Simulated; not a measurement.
Input file for the program:

Input:
```yaml
crystal:
  lattice:
    - [4.8274535844, 0.0, 0.0]
    - [0.0, 4.8274535844, 0.0]
    - [0.0, 0.0, 3.237859668]
  atoms:
    - { symbol: Sn, position: [0.5, 0.5, 0.5] }
    - { symbol: Sn, position: [0.0, 0.0, 0.0] }
    - { symbol: O, position: [0.1934022578, 0.8065977422, 0.5] }
    - { symbol: O, position: [0.8065977422, 0.1934022578, 0.5] }
    - { symbol: O, position: [0.6934022578, 0.6934022578, 0.0] }
    - { symbol: O, position: [0.3065977422, 0.3065977422, 0.0] }
kpoints:
  mp_grid: { grid: [6, 6, 9] }
basis: { xc_grid: 2 }
hamiltonian:
  xc: pbe
  pseudopotentials: { paw: { folder: ./paw }, kind: paw }
scf:
  occupations: { method: gaussian, width: 0.01 }
relax:
  f_tol: 0.01
  max_steps: 60
  cell: { stress_tol: 0.015 }
output: { eigenvalues: true }
```

Output (shortened):

```
Pseudopotential: Sn, paw, valence charge 14
Pseudopotential: O, paw, valence charge 6
Functional definition: PBE
Crystal: 6 atoms, lattice volume = 75.456 Å³
Basis set: ecut = 420 eV, 1495 PW (Γ), exchange–correlation on 72×72×48 points (8 copies of the dense FFT grid, shifted against one another)
Bands: 32, of which v1, the nominal top of the filled ones, is band 26 counted from 1 (25 counted from 0)
Symmetry: 16 space group operations
Space group: P42/mnm (ITA 136), of the structure as read, at distance tolerance 4.2e-5 Å
k-points: 50 of 324
SCF iter   1: F=—  HF=-14318.845146 eV  |F-HF|=—  |Δ(HF+E_count)|=         —  Δρ=7.46e-2  dr2=3.26e0  ethr=3.10e-3  ⟨swp⟩=6.1  Hψ=7439  notcnv=0
preconditioner: auto → Resta (q_TF=auto, 2.564 Å⁻¹)
SCF iter   2: F=—  HF=-14318.258032 eV  |F-HF|=—  |Δ(HF+E_count)|=   5.87e-1  Δρ=3.72e-2  dr2=8.04e-1  ethr=3.10e-3  ⟨swp⟩=3.0  Hψ=3516  notcnv=0  defer=88
SCF iter   3: F=—  HF=-14318.142978 eV  |F-HF|=—  |Δ(HF+E_count)|=   1.15e-1  Δρ=6.13e-3  dr2=2.37e-2  ethr=1.55e-3  ⟨swp⟩=2.8  Hψ=2869  notcnv=0  defer=88
SCF iter   4: F=—  HF=-14318.150517 eV  |F-HF|=—  |Δ(HF+E_count)|=   7.54e-3  Δρ=9.98e-4  dr2=5.02e-4  ethr=4.56e-5  ⟨swp⟩=2.5  Hψ=2608  notcnv=0  defer=88
SCF iter   5: F=—  HF=-14318.151436 eV  |F-HF|=—  |Δ(HF+E_count)|=   9.19e-4  Δρ=1.46e-4  dr2=2.34e-5  ethr=9.66e-7  ⟨swp⟩=2.1  Hψ=2553  notcnv=0  defer=88
SCF iter   6: F=—  HF=-14318.151434 eV  |F-HF|=—  |Δ(HF+E_count)|=   1.86e-6  Δρ=5.40e-5  dr2=1.88e-6  ethr=4.50e-8  ⟨swp⟩=2.0  Hψ=2877  notcnv=0  defer=88
SCF iter   7: F=—  HF=-14318.151435 eV  |F-HF|=—  |Δ(HF+E_count)|=   1.61e-7  Δρ=1.09e-5  dr2=1.09e-7  ethr=3.61e-9  ⟨swp⟩=2.0  Hψ=2810  notcnv=0  defer=88
SCF iter   8: F=-14318.151435 eV  HF=-14318.151435 eV  |F-HF|=3.89e-9  |Δ(HF+E_count)|=   5.50e-8  Δρ=1.85e-6  dr2=2.68e-9  ethr=1.92e-10  ⟨swp⟩=10.9  Hψ=7115  notcnv=0
SCF 1 converged in 8 iterations: F = -14318.151435 eV  dr2 = 2.68e-9
relax step   1: F+E_penalty+E_count = -14318.15143467 eV  Δ(F+E_penalty+E_count) = +0.000e0 eV  max|allowed force component| = 1.726e-4 eV/Å  Δτ_max = 0.0000 Å  P = +0.016 GPa  Ω = 75.456 Å³  (8 SCF iters, dr2 threshold 1.00e-7 eV, accepted)
Crystal: 6 atoms, lattice volume = 75.462 Å³
iter 1 solved again at ethr=2.88e-10 eV; its pass at ethr=3.10e-3 eV (dr2=1.50e-7 eV) is discarded
SCF iter   1: F=—  HF=-14318.151441 eV  |F-HF|=—  |Δ(HF+E_count)|=         —  Δρ=1.50e-5  dr2=1.40e-7  ethr=2.88e-10  ⟨swp⟩=2.0  Hψ=7657  notcnv=0
preconditioner: auto → Resta (q_TF=auto, 2.564 Å⁻¹)
SCF iter   2: F=—  HF=-14318.151421 eV  |F-HF|=—  |Δ(HF+E_count)|=   1.96e-5  Δρ=4.20e-6  dr2=1.16e-8  ethr=2.69e-10  ⟨swp⟩=2.1  Hψ=2348  notcnv=0
SCF iter   3: F=—  HF=-14318.151421 eV  |F-HF|=—  |Δ(HF+E_count)|=   1.39e-9  Δρ=2.19e-6  dr2=3.73e-9  ethr=2.22e-11  ⟨swp⟩=2.0  Hψ=2609  notcnv=0
SCF iter   4: F=-14318.151421 eV  HF=-14318.151421 eV  |F-HF|=8.19e-11  |Δ(HF+E_count)|=   1.55e-9  Δρ=3.60e-7  dr2=9.24e-11  ethr=1.34e-12  ⟨swp⟩=2.9  Hψ=6406  notcnv=0
SCF 2 converged in 4 iterations: F = -14318.151421 eV  dr2 = 9.24e-11
relax step   2: F+E_penalty+E_count = -14318.15142094 eV  Δ(F+E_penalty+E_count) = +1.373e-5 eV  max|allowed force component| = 1.542e-4 eV/Å  Δτ_max = 0.0000 Å  P = +0.000 GPa  Ω = 75.462 Å³  energy of the carried Pulay correction = -1.405e-5 eV  (4 SCF …
Crystal: 6 atoms, lattice volume = 75.462 Å³
iter 1 solved again at ethr=2.69e-8 eV; its pass at ethr=3.10e-3 eV (dr2=1.40e-5 eV) is discarded
SCF iter   1: F=—  HF=-14318.151443 eV  |F-HF|=—  |Δ(HF+E_count)|=         —  Δρ=8.21e-7  dr2=2.64e-10  ethr=2.69e-8  ⟨swp⟩=4.0  Hψ=12702  notcnv=0
preconditioner: auto → Resta (q_TF=auto, 2.564 Å⁻¹)
SCF iter   2: F=—  HF=-14318.151421 eV  |F-HF|=—  |Δ(HF+E_count)|=   2.16e-5  Δρ=3.66e-7  dr2=4.34e-11  ethr=1.00e-12  ⟨swp⟩=4.0  Hψ=4527  notcnv=0
SCF iter   3: F=—  HF=-14318.151421 eV  |F-HF|=—  |Δ(HF+E_count)|=  4.73e-11  Δρ=2.08e-7  dr2=1.59e-11  ethr=1.00e-12  ⟨swp⟩=1.0  Hψ=1600  notcnv=0
SCF iter   4: F=-14318.151421 eV  HF=-14318.151421 eV  |F-HF|=7.28e-12  |Δ(HF+E_count)|=  3.64e-11  Δρ=5.61e-8  dr2=1.15e-12  ethr=1.00e-12  ⟨swp⟩=5.0  Hψ=7413  notcnv=0
SCF 3 converged in 4 iterations: F = -14318.151421 eV  dr2 = 1.15e-12
relax step   3: F+E_penalty+E_count = -14318.15142094 eV  Δ(F+E_penalty+E_count) = -2.365e-11 eV  max|allowed force component| = 1.544e-4 eV/Å  Δτ_max = 0.0000 Å  P = +0.001 GPa  Ω = 75.462 Å³  stress off target by 8.95e-4 GPa  SCF on the basis re-selected at …
basis re-selected at this cell: Δ(F+E_penalty+E_count) = -2.365e-11 eV, ΔP = +0.000 GPa vs the last step
the relaxation is at rest under the 16 symmetry operations that the run kept from its start: a minimum is not shown …
SCF converged after 4 iterations
Stability not checked: this state was not tested for a lower state beside it, because too few of the mixer's solves of this state at the end of the SCF gave a …
Free energy (F): -14318.151421 eV
Harris-Foulkes:  -14318.151421 eV  (|F-HF|=7.28e-12)
Internal energy: -14318.151421 eV  (E = F + TS)
E sigma→0 (E₀):  -14318.151421 eV
Fermi energy:    9.118735 eV
--- Per-component energies (eV) ---
  E_band       = -152.571656
  E_kinetic    = 1013.624564
  E_local      = -3267.912255  (includes V_loc(G=0)·N_el)
  E_nonlocal   = 500.296583
  E_hartree    = 1478.627323
  E_xc         = -534.925828
  E_vxc        = -522.673800  (∫ρ·V_xc dr)
  E_paw        = -9399.337377  (= ΣΔE_a)
  E_vpaw       = -833.165204  (= ΣTr[D̂ρ^β])
  E_aug_tail   = 0.003803  (compensation charges beyond the density's cutoff)
  E_ewald      = -4108.528234
  E_smearing   =  0.000000  (= −TS)
  E_closure    = 0.000000  (closes the sum)
  Σ components = -14318.151421   (vs F -14318.151421, Δ=0.00e0)
  [band-id]    e_kinetic+e_local+e_nonlocal+2·e_hartree+e_vxc+e_vpaw+e_augmentation_tail = -152.571664   (vs E_band -152.571656, Δ=-7.95e-6)
--- Forces (eV/Å), atoms counted from 1 ---
  atom   1  Sn     0.00000000     0.00000000     0.00000000
  atom   2  Sn     0.00000000     0.00000000     0.00000000
  atom   3  O     -0.00015439     0.00015439     0.00000000
  atom   4  O      0.00015439    -0.00015439     0.00000000
  atom   5  O     -0.00015439    -0.00015439     0.00000000
  atom   6  O      0.00015439     0.00015439     0.00000000
  max |Σ_I F_I| component: 4.34e-19 eV/Å
--- Stress (GPa, compression-positive) ---
        0.000696       0.000000       0.000000
        0.000000       0.000696       0.000000
        0.000000       0.000000       0.000895
  P = ⅓ Tr σ = 0.0008 GPa (0.008 kbar)
--- Band table (eV; the first three rows and the last of 50) ---
  k-point 0: bands = ["-12.2519", "-11.5957", "-11.3965", "-11.3682", "-11.3682", "-11.2966", "-11.2722", "-11.2031", "-11.1701", "-11.1701", "-9.8678", "-8.1562", "-8.1562", "-6.6400", "0.8247", "4.8900", "4.8900", "5.0122", "5.8799", "6.8027", "6.8137", …
  k-point 1: bands = ["-12.2000", "-11.5403", "-11.4644", "-11.4644", "-11.3776", "-11.3044", "-11.2682", "-11.2033", "-11.1838", "-11.1838", "-9.8012", "-7.9919", "-7.9919", "-6.7208", "0.8241", "4.9010", "4.9966", "4.9966", "5.9580", "5.9603", "6.7018", …
  k-point 2: bands = ["-12.0604", "-11.6829", "-11.6829", "-11.4284", "-11.3257", "-11.3125", "-11.2575", "-11.2120", "-11.2120", "-11.2047", "-9.5838", "-7.6003", "-7.6003", "-6.9727", "0.8521", "4.5644", "4.7120", "5.2710", "5.2710", "6.1865", "6.2412", …
  k-point 49: bands = ["-12.0299", "-12.0299", "-11.6325", "-11.6325", "-11.2616", "-11.2616", "-11.2175", "-11.2175", "-11.1826", "-11.1826", "-8.1589", "-8.1589", "-6.9797", "-6.9797", "1.1061", "1.1061", "4.0773", "4.0773", "6.2267", "6.2267", "6.3450", …
--- Relaxed structure (2 steps of the walk, 2 accepted, 1 SCFs on fresh bases) ---
  F+E_penalty+E_count = -14318.15142094 eV   max|allowed force component| = 1.544e-4 eV/Å   (the final SCF, on the basis selected at the relaxed cell)
  cell:  # Å, volume = 75.4624 Å³
    - [4.82761828470604, 0.0, 0.0]
    - [0.0, 4.82761828470604, 0.0]
    - [0.0, 0.0, 3.237911635450995]
  atoms:
    - { symbol: Sn, position: [0.5, 0.5, 0.5] }
    - { symbol: Sn, position: [0.0, 0.0, 0.0] }
    - { symbol: O, position: [0.1934037671417777, 0.8065962328582224, 0.5] }
    - { symbol: O, position: [0.8065962328582224, 0.1934037671417777, 0.5] }
    - { symbol: O, position: [0.6934037671417778, 0.6934037671417778, 0.0] }
    - { symbol: O, position: [0.3065962328582223, 0.3065962328582223, 0.0] }
```

Cost: roughly 40 core-seconds on shared cores.

Space group P4_2/mnm (rutile). The cell was relaxed with PBE under the symmetry of its start. Scalar-relativistic: spin–orbit coupling is off unless named, which matters more the heavier the elements.

Potentials: the earlier of the program's two PAW sets.

The program is a plane-wave DFT code.
